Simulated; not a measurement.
MgF2 (rutile, space group No. 136) at seven volumes, LDA in a plane-wave PAW code, shape and atoms relaxed at each. One row is withheld.

| V (Å³/atom) | P (GPa) | gap on the k-mesh (eV) |
|---|---|---|
| 9.480 | 13.03 | 7.78 |
| 9.793 | 7.95 | 7.54 |
| 10.105 | 3.65 | 7.31 |
| 10.418 | 0.00 | 7.09 |
| 10.730 | -3.10 | 6.89 |
| 11.043 | ? | ? |
| 11.355 | -7.90 | 6.52 |

Q: Fit the shown pressures and predict the withheld one.

A: P = (3/2)B₀(x^(7/2) − x^(5/2))[1 + (3/4)(B′ − 4)(x − 1)] with x = (V₀/V)^(2/3). Least squares on the six rows gives V₀ = 10.418 Å³/atom, B₀ = 112 GPa, B′ = 4.53. At V = 11.043, x = 0.9619 and P = -5.72 GPa. The run itself gave -5.71 GPa.

Q: Do the same for the gap.

A: A parabola in y = ln(V/V₀) gives E_g = 7.09 + (-7.0)y + (4)y² eV; at y = 0.0583 that is 6.70 eV. The run gave 6.70 eV.

Space group P4_2/mnm (rutile). The cell was relaxed with LDA under the symmetry of its start.

Potentials: the later of the program's two PAW sets.
